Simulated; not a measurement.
# PaTl (CuAu-type structure)

Method: PBE, scalar-relativistic; collinear spin; PAW, 420 eV, Γ-centred 10×10×8 mesh, 0.05 eV Gaussian smearing. The datasets are the program's generated set soft_2.

```yaml
crystal:
  lattice:
    - [3.28683, 0.00000, 0.00000]
    - [0.00000, 3.28683, 0.00000]
    - [0.00000, 0.00000, 4.79931]
  atoms:
    - { symbol: Pa, position: [0.00000, 0.00000, 0.00000] }
    - { symbol: Tl, position: [0.50000, 0.50000, 0.50000] }
```

The structure was built from a prototype; whether the compound forms in it isn't claimed.

Magnetic state: ferromagnetic, site spin moments Pa 0.27 μB.

Cell and atoms are those of this level's equilibrium.

Path: Γ–X–M–Γ–Z–R–A–Z | X–R | M–A, with Γ = (0.000, 0.000, 0.000), X = (0.000, 0.500, 0.000), M = (0.500, 0.500, 0.000), Z = (0.000, 0.000, 0.500), R = (0.000, 0.500, 0.500), A = (0.500, 0.500, 0.500) in reciprocal vectors of the calculation's cell.

Levels between -6 and 6 eV from the Fermi level at the path's named points:
```tsv
point	spin	below E_F (eV)	above E_F (eV)
Γ	up	-1.83 -1.37 -0.53 -0.06	0.64 0.64 1.01 1.01 1.12 1.94 4.62 4.62
Γ	down	-1.76 -1.23 -0.43	0.18 0.78 0.78 1.10 1.10 1.22 2.04 4.72 4.72
X	up	-5.74 -4.09 -2.53 -0.71 -0.15	0.23 0.61 0.88 1.10 1.19 1.72 2.44 4.96
X	down	-5.74 -4.06 -2.46 -0.60 -0.01	0.44 0.71 0.97 1.22 1.40 1.84 2.50 5.07
M	up	-5.03 -1.06 -1.06 -0.52	0.71 0.71 0.77 0.77 1.13 1.18 1.26 1.35 2.02 2.02 5.50
M	down	-5.01 -1.02 -1.02 -0.45	0.82 0.82 0.88 0.88 1.22 1.30 1.31 1.61 2.13 2.13 5.53
Z	up	-4.57 -1.47 0.00	0.17 0.51 0.66 0.66 1.15 1.29 1.29 2.54 2.54
Z	down	-4.51 -1.34	0.25 0.32 0.57 0.80 0.80 1.24 1.38 1.38 2.60 2.60
R	up	-1.87 -0.98 -0.64	0.14 0.19 0.67 1.10 1.46 1.69 1.71 2.85 3.14 3.93 4.96
R	down	-1.84 -0.86 -0.56	0.30 0.32 0.76 1.22 1.67 1.75 1.84 2.92 3.21 4.03 5.06
A	up	-3.82 -3.48 -2.79 -2.79	0.43 0.43 0.91 1.07 1.07 1.34 1.45 3.34
A	down	-3.82 -3.44 -2.74 -2.74	0.53 0.53 1.07 1.21 1.21 1.53 1.61 3.41
```

(1) By these bands, is it a metal or an insulator, and if it has a gap, where are the band edges on this path?

Answer:

(1) A metal: bands cross the Fermi level.

For elements this heavy, spin–orbit coupling would shift levels and gaps; it isn't included here. The run wasn't fully tested for a lower electronic state. Site moments are of spin, integrated over atomic spheres.

Cost: the run behind this (2 atoms in its input, 2 SCF iterations) took 65 s (wall time) on 2 threads (processor not recorded). The program was a development build.
